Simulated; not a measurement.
K$_{2}$Rh$_{2}$O$_{5}$:
```xyz
9
Lattice="3.8514 0.0000 0.0000 0.0000 3.8514 0.0000 0.0000 0.0000 8.4518" Properties=species:S:1:pos:R:3 pbc="T T T"
K      0.0000     0.0000     0.0000
K      0.0000     0.0000     4.2259
Rh     1.9257     1.9257     6.2281
Rh     1.9257     1.9257     2.2237
O      0.0000     1.9257     6.4920
O      0.0000     1.9257     1.9598
O      1.9257     0.0000     6.4920
O      1.9257     0.0000     1.9598
O      1.9257     1.9257     4.2259
```
The run is spin-polarised.

This is the r²SCAN-relaxed structure.

All from r²SCAN (plane waves, PAW), unless another level is named. Predict the magnetic order.

ferromagnetic within each Rh–O bilayer. The order between bilayers is not resolved: the fully ferromagnetic state, which was kept, ties in energy with ferromagnetic bilayers stacked antiparallel along c.

Space group P4/mmm. The workflow started from a Materials Project entry (that database holds measured and hypothetical structures alike); the Crystallography Open Database copy checked does not list it. Its standing as an ambient phase is unchecked. The r²SCAN relaxation kept the symmetry of its start; whether a distortion lowers the energy is not shown. Spin order of the final state: ferromagnetic, chosen from 5 collinear starts compared on coarse meshes (ties went to the first, and starts can fall back to one state), not a proven ground state. Other orbital occupations within this spin state were not tried. No Hubbard U is applied.

Potentials: the later of the program's two PAW sets.
